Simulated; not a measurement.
According to plane-wave PAW r²SCAN, Cu2SiSe3 in the monoclinic phase (Cc; Pearson symbol mS24) relaxes to a = 6.676 Å, b = 11.728 Å, c = 6.681 Å, β = 108.5°. Si has 4 nearest neighbours from 2.26 Å (tetrahedral); Cu on 4a has 4 nearest neighbours from 2.38 Å (tetrahedral); Cu on 4a has 4 nearest neighbours from 2.39 Å (tetrahedral); Se on 4a has 4 nearest neighbours from 2.26 Å (tetrahedral). Against the elements it lies at -0.35 eV/atom, with no fitted shifts.

The Kohn–Sham gap is 0.68 eV (direct). The valence maximum lies at Γ and the conduction minimum at Γ.

The first step of the workflow began from a Materials Project structure, measured or hypothetical; the Crystallography Open Database copy checked does not list it. With Si and Cu taken as one species the cell has the higher symmetry F-43m, so it may be an ordered model of a mixed-site phase. Its standing as an ambient phase is unchecked. Symmetry was held in the r²SCAN relaxation; its stability against distortions is not shown here. The run is not spin-polarised. The references are the lowest solids computed at this level, not always the standard phases. Spin–orbit coupling is left out wherever it is not named.

Potentials: the later of the program's two PAW sets.
